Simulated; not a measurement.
With PBE (plane waves, PAW), AlRh₃N in the anti-perovskite structure (Pm-3m) relaxes to a = 4.035 Å. Al has 12 nearest neighbours from 2.85 Å (cuboctahedral); N has 6 nearest neighbours from 2.02 Å (octahedral). Its formation energy from the elements is -0.12 eV/atom, with no fitted shifts.

Electronic character: metallic (no gap). The magnetic state found is non-magnetic (starting moments vanished).

The bulk modulus is 219 GPa.

The start of the workflow was typed in or built on a structure type; neither database checked (COD, Materials Project) lists it. Its standing as an ambient phase is unchecked. Symmetry was held in the PBE relaxation; whether a distortion lowers the energy is not shown. The workflow began spin-polarised and lost its moments. The volume moved by 20 % from the start of the relaxation. The references are the lowest solids computed at this level, not always the standard phases (solids in place of the gases). Scalar-relativistic: spin–orbit coupling is off unless named, which matters more the heavier the elements.

Potentials: the later of the program's two PAW sets.
